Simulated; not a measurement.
Input and command of a calculation (plane waves; scalar-relativistic PAW potentials unless the input names others):

```yaml
crystal:
  lattice:
    - [6.2941223257, 0.0, 0.0]
    - [0.0, -6.2941223257, 0.0]
    - [0.0, 0.0, -6.2941223257]
  atoms:
    - { symbol: Mg, position: [0.0, 0.0, 0.0] }
    - { symbol: Mg, position: [0.5, 0.5, 0.0] }
    - { symbol: Mg, position: [0.5, 0.0, 0.5] }
    - { symbol: Ba, position: [0.0, 0.5, 0.5] }
    - { symbol: Te, position: [0.5, 1.0, 1.0] }
    - { symbol: Te, position: [0.0, 0.5, 1.0] }
    - { symbol: Te, position: [0.0, 1.0, 0.5] }
    - { symbol: Te, position: [0.5, 0.5, 0.5] }
basis:
  ecutwfc: "600 eV"
kpoints:
  mp_grid: { grid: [6, 6, 6] }
hamiltonian:
  xc: pbesol
scf:
  occupations: { method: gaussian, width: 0.01 }
  eigensolver: { kind: davidson }
output:
  forces: true
  eigenvalues: true
  stress: true
```

```bash
dft run input.yaml --threads 1 --pin off --max-ram 2560MiB --backend cpu --events-out ev --progress --plain --runs-dir out
```

Abridged log:
```
Pseudopotentials: kind: paw
Pseudopotential: Mg, paw, valence charge 10, recommended cutoff 420 eV (normal)
Pseudopotential: Ba, paw, valence charge 10, recommended cutoff 420 eV (normal)
Pseudopotential: Te, paw, valence charge 16, recommended cutoff 420 eV (normal)
Functional definition: PBEsol
Crystal: 8 atoms, lattice volume = 249.348 Å³
Basis set: ecut = 600 eV, 8385 PW (Γ), exchange–correlation on 108×108×108 points (8 copies of the dense FFT grid, shifted against one another)
Bands: 63, of which v1, the nominal top of the filled ones, is band 52 counted from 1 (51 counted from 0)
Symmetry: 48 space group operations
Space group: Pm-3m (ITA 221), of the structure as read, at distance tolerance 6.3e-5 Å
k-points: 20 of 216
Initial density: superposition of atomic densities (neutral atoms: chi_scale 0, normalization atom), corrected by the library's trained network
Initial wavefunctions: pseudopotential atomic-orbital guess
Functional: x = pbesol(κ = 0.804, μ = 0.12345679), c = pbesol(β = 0.046)
SCF iter   1: F=—  HF=-39211.681848 eV  |F-HF|=—  |Δ(HF+E_count)|=         —  Δρ=2.94e-3  dr2=6.52e-2  ethr=1.77e-3  ⟨swp⟩=15.8  Hψ=6725  notcnv=1  reapply=5
SCF iter   2: F=—  HF=-39211.665413 eV  |F-HF|=—  |Δ(HF+E_count)|=   1.64e-2  Δρ=1.39e-3  dr2=1.52e-2  ethr=6.27e-5  ⟨swp⟩=7.0  Hψ=3252  notcnv=0  defer=11
SCF iter   3: F=—  HF=-39211.661630 eV  |F-HF|=—  |Δ(HF+E_count)|=   3.78e-3  Δρ=4.02e-4  dr2=6.79e-4  ethr=6.47e-7  ⟨swp⟩=4.3  Hψ=6000  notcnv=0  defer=6
automatic band count: iteration 3 solves 60 bands in place of 63: the levels show a gap, and the empty bands left out lie too high to hold charge; the band table lists the bands solved (type scf.n_extra_bands for more)
SCF iter   4: F=—  HF=-39211.661561 eV  |F-HF|=—  |Δ(HF+E_count)|=   6.90e-5  Δρ=1.15e-4  dr2=4.27e-5  ethr=6.47e-7  ⟨swp⟩=5.0  Hψ=2930  notcnv=0  defer=8
SCF iter   5: F=—  HF=-39211.661683 eV  |F-HF|=—  |Δ(HF+E_count)|=   1.23e-4  Δρ=2.31e-5  dr2=2.11e-6  ethr=4.10e-8  ⟨swp⟩=4.7  Hψ=3075  notcnv=0  defer=2
SCF iter   6: F=—  HF=-39211.661684 eV  |F-HF|=—  |Δ(HF+E_count)|=   6.98e-7  Δρ=9.35e-6  dr2=3.49e-7  ethr=2.03e-9  ⟨swp⟩=4.2  Hψ=3511  notcnv=0  defer=1
SCF iter   7: F=-39211.661684 eV  HF=-39211.661684 eV  |F-HF|=3.66e-9  |Δ(HF+E_count)|=   1.35e-7  Δρ=2.17e-6  dr2=1.52e-8  ethr=3.36e-10  ⟨swp⟩=4.0  Hψ=3106  notcnv=0
the search or the solves at the SCF's close seem to have found levels that the self-consistency loop had missed (the run counts 2). By its estimate they hold under 1e-12 electrons; where the run keeps them, the occupations were computed again with them
SCF 1 converged in 7 iterations: F = -39211.661684 eV  dr2 = 1.52e-8
  Residual-converged pass: ⟨swp⟩=4.0  Hψ=3166  notcnv=0  max |occ|·‖R‖ = 6.5e-6 eV (tolerance 6.7e-6 eV) dr2=1.40e-8  dr2_onsite=1.06e-9  max |Δocc| = 1.6e-9
SCF converged after 7 iterations
Free energy (F): -39211.661684 eV
Harris-Foulkes:  -39211.661684 eV  (|F-HF|=3.66e-9)
Internal energy: -39211.661612 eV  (E = F + TS)
E sigma→0 (E₀):  -39211.661648 eV
Entropy (-TS):   -0.000071 eV (-0.009 meV/atom)
Fermi energy:    7.059001 eV
--- Forces (eV/Å), atoms counted from 1 ---
  atom   1  Mg     0.00000000     0.00000000     0.00000000
  atom   2  Mg     0.00000000     0.00000000     0.00000000
  atom   3  Mg     0.00000000     0.00000000     0.00000000
  atom   4  Ba     0.00000000     0.00000000     0.00000000
  atom   5  Te     0.00000000     0.00000000     0.00000000
  atom   6  Te     0.00000000     0.00000000     0.00000000
  atom   7  Te     0.00000000     0.00000000     0.00000000
  atom   8  Te     0.00000000     0.00000000     0.00000000
--- Stress (GPa, compression-positive) ---
       -0.122140       0.000000       0.000000
        0.000000      -0.122140       0.000000
        0.000000       0.000000      -0.122140
  P = ⅓ Tr σ = -0.1221 GPa (-1.221 kbar)
```

Apart from outputs, empty bands and the relaxation, which only the reference makes, the input differs from a reference run on usual settings in scf.eigensolver.kind: not typed → "davidson"; basis.ecutwfc: 420 → "600 eV". The reference, at the same geometry, ended its own course with pressure -0.12 GPa, largest force 0.000 eV/Å, no gap on the mesh. This run converged in 7 SCF iterations with an energy at zero smearing 0.50 meV/atom below the reference's, pressure -0.12 GPa, largest force 0.000 eV/Å, no gap on the mesh.

Run times: of two timed runs behind this (inputs of 8 atoms), the shorter took 86 s of wall time and the longer 2.5 min, on one thread (processor not recorded). Of these: PBEsol cell relaxation, 2.5 min. The program was a development build.
